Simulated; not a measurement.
# Sensitivity of the gradients in La to the input

Cell: an entry of the Crystallography Open Database (COD), whose atoms a relaxation with PBE at fixed cell left in place.

```
CELL_PARAMETERS angstrom
3.77000 0.00000 0.00000
-1.88500 3.26492 0.00000
0.00000 0.00000 12.15900
ATOMIC_POSITIONS crystal
La 0.00000 0.00000 0.00000
La 0.00000 0.00000 0.50000
La 0.33333 0.66667 0.75000
La 0.66667 0.33333 0.25000
```

Atoms are numbered from 1 in the order listed; like atoms form one site, named after its first atom.

Reference run. Method: Kohn–Sham DFT, PBE, plane waves and PAW (field gradients read without the response of the frozen cores, which leaves them typically 4 to 6 % off), scalar-relativistic, 420 eV cutoff, Γ-centred 9×9×3 k-points, Fermi–Dirac smearing 0.05 eV.

**Question.** The input is changed as follows: `hamiltonian.hubbard`: not typed → {sites: [{species: La, l: f, u_eff: 2.0}], double_counting: fll}. What happens to V_zz (10²¹ V/m²) and η?

**Answer.** 

```csv
site,atom,V_zz reference,η reference,V_zz changed,η changed
La1,1,0.98,0.00,1.05,0.00
La3,3,1.76,0.00,1.80,0.00
```

The largest change of V_zz is on La1, from 0.98 to 1.05. New warnings: filled band counts differ across k points.

On the reference run: The run finds no gap above 0.1 eV (a metal, or nearly one), so the gradients can move by 10 % or more with the k-mesh. Without spin–orbit coupling (the program notes it for La) the gradients can shift by some per cent, and by up to a factor of two, as the program warns.

Timing: of two timed runs behind this (inputs of 4 atoms), the shorter took 9.5 s of wall time and the longer 11 s, on one thread of Intel Xeon Platinum 8488C (Sapphire Rapids). Launch command: `dft run input.yaml --threads 1 --pin off --max-ram 3072MiB --backend cpu --events-out ev --progress --plain --runs-dir out`. The hosts were shared with other jobs. The program was a development build.
